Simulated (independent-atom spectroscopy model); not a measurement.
Simulated: angle-resolved photoelectron peak ratio of a uniform film on a substrate, with effective attenuation lengths from TPP-2M inelastic mean free paths (nominal band gaps) corrected for elastic scattering by the single-scattering albedo, Dirac-Hartree-Slater cross sections, magic-angle geometry in the dipole approximation. Angles are from the surface normal. Film AlAs (3.44 g/cm³) on SiO₂ (2.2 g/cm³), photon energy 1486.7 eV, peaks As 3p3/2 (film) and O 1s (substrate).

Attenuation lengths: 2.65 nm for the film peak in the film, 1.98 nm for the substrate peak in the film and 2.59 nm in the substrate.

Question: The model is R = R∞·[1 − exp(−d/(L_f cos θ))]/exp(−d/(L_s cos θ)), with L_f and L_s the lengths of the film and substrate peaks in the film, and R∞ = 0.4341 the ratio of the two bulk signals. How thick is the film?

```csv
emission angle (°),film/substrate ratio
0,1.53
10,1.58
20,1.75
30,2.11
40,2.84
45,3.49
50,4.54
55,6.37
```

Answer: d = 3.2 nm. At normal emission 1 − exp(−d/L_f) = 0.701 and exp(−d/L_s) = 0.199, which gives R ≈ 1.53.
